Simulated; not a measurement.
Question: Each is relaxed and computed with LDA in a plane-wave PAW code. Which is the only one with a gap?
A. CsSnI3, Pnma (Pearson symbol oP20), the non-perovskite phase with double chains of octahedra (NH4CdCl3 type)
B. SnSb, rock salt
C. SiNi, Pnma (Si on 4c, Ni on 4c)
D. NiGe, Pnma (Ni on 4c, Ge on 4c)

Answer: A, CsSnI3, Pnma (Pearson symbol oP20). CsSnI3: gap 1.84 eV (indirect) in this yellow chain phase, not the black perovskite, which is also Pnma and has a smaller gap; SiNi: metal; SnSb: metal; NiGe: metal. Standing as an ambient phase not checked: SnSb, rock salt. All cells were relaxed under the symmetry of their starts (and spin orders); stability against distortions was not tested throughout. Rows with no word on spin ran without spin polarisation. Scalar-relativistic: spin–orbit coupling is off unless named, which matters more the heavier the elements.

Potentials: the later of the program's two PAW sets.
